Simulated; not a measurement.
Polymorphs of NaCl, each relaxed with plane-wave PAW PBEsol:

A: rock salt (Fm-3m)
a = 5.602 Å, b = 5.602 Å, c = 5.602 Å, α = 90.00°, β = 90.00°, γ = 90.00°

```
atom  site  symmetry       x       y       z
----  ----  --------  ------  ------  ------
Na      4a      m-3m  0.0000  0.0000  0.0000
Cl      4b      m-3m  0.5000  0.5000  0.5000
```

B: CsCl type (Pm-3m)
a = b = c = 3.4471 Å, α = β = γ = 90.00°

```csv
atom,site,symmetry,x,y,z
Na,1a,m-3m,0.0000,0.0000,0.0000
Cl,1b,m-3m,0.5000,0.5000,0.5000
```

Task: Order them by energy per atom at 0 K (lowest first) at the level PBEsol.

Result: A (+0 meV/atom), B (+135 meV/atom)

Task: Give each one's gap.

Result: A 5.01 eV; B 4.00 eV.

Not the usual ambient phase: B. Unstable at this level: B. All cells were relaxed under the symmetry of their starts (and spin orders); stability against distortions was not tested throughout.

Energies hold the estimated change up to a 700 eV cutoff; steps of a few meV lie near the error of the meshes.

Potentials: the earlier of the program's two PAW sets. The files were generated under PBE; for other functionals the program regenerates the frozen cores, and for LDA and PBEsol the local potential too.
